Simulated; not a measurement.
Ca3AsN (anti-perovskite, Pm-3m) under volume change, PBE (plane waves, PAW), scaled uniformly.

| V (Å³/atom) | E − E(relaxed) (meV/atom) | P (GPa) | gap on the k-mesh (eV) |
|---|---|---|---|
| 19.667 | 38.9 | 6.95 | 0.57 |
| 20.316 | ? | ? | ? |
| 20.964 | 3.9 | 1.97 | 0.68 |
| 21.612 | 0.0 | 0.00 | 0.73 |
| 22.261 | 3.5 | -1.68 | 0.77 |
| 22.909 | 13.3 | -3.13 | 0.80 |
| 23.558 | ? | ? | ? |

**Question.** Complete the blanks.

**Answer.** 
- 23.558, E − E(relaxed) (meV/atom): 28.6
- 23.558, P (GPa): -4.38
- 23.558, gap on the k-mesh (eV): 0.76
- 20.316, E − E(relaxed) (meV/atom): 16.4
- 20.316, P (GPa): 4.27
- 20.316, gap on the k-mesh (eV): 0.63

**Question.** What does a third-order Birch–Murnaghan fit give for V₀, B₀ and B′?

**Answer.** V₀ = 21.61 Å³/atom, B₀ = 60.6 GPa, B′ = 4.1.

The workflow started from a Materials Project entry (that database holds measured and hypothetical structures alike); the Crystallography Open Database copy checked does not list it. COD files the formula under space group No. 62, so this cell is another polymorph or a model. Its standing as an ambient phase is unchecked. Symmetry was held in the PBE relaxation; its stability against distortions is not shown here. Spin–orbit coupling is left out wherever it is not named.

Potentials: the later of the program's two PAW sets.
